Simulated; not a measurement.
The relaxed structure here is a generated cell of W: the first start was made by placing the elements on the sites of a structure type, and the end was not matched to a known phase here, so it may be hypothetical. Known forms of W include space group No. 229.

A relaxed structure of W. Computed with r2SCAN (plane waves to 500 eV, PAW, scalar-relativistic).

```
CELL_PARAMETERS angstrom
      4.67223     0.00000     0.00000
     -2.33612     4.04627     0.00000
      0.00000     0.00000     2.58670
ATOMIC_POSITIONS crystal
  W  0.00000 0.00000 0.00000
  W  0.33333 0.66667 0.50000
  W  0.66667 0.33333 0.50000
```

Q: Find the space group and the Wyckoff positions (tolerance 0.01 Å).

A: Space group P6/mmm (No. 191); a = 4.672 Å, b = 4.672 Å, c = 2.587 Å, α = 90.00°, β = 90.00°, γ = 120.00°

```csv
atom,site,symmetry,x,y,z
W,1a,6/mmm,0.0000,0.0000,0.0000
W,2d,-6m2,0.3333,0.6667,0.5000
```

Q: Give the shortest distances between elements (the closest pairs, up to four, under 3.6 Å).

A: W–W 2.59 Å.

The volume per atom comes out as 16.30 Å³ and the band gap is no gap (metallic). The density of states at the Fermi level is about 1.6 states/eV/atom (0.05 eV Fermi–Dirac broadening, 12×12×18 k-mesh).

No spin polarisation in the result.

The run could not lower the symmetry of its start; a shaken copy of this end point relaxes with r2SCAN to Im-3m (No. 229), 0.61 eV/atom lower.
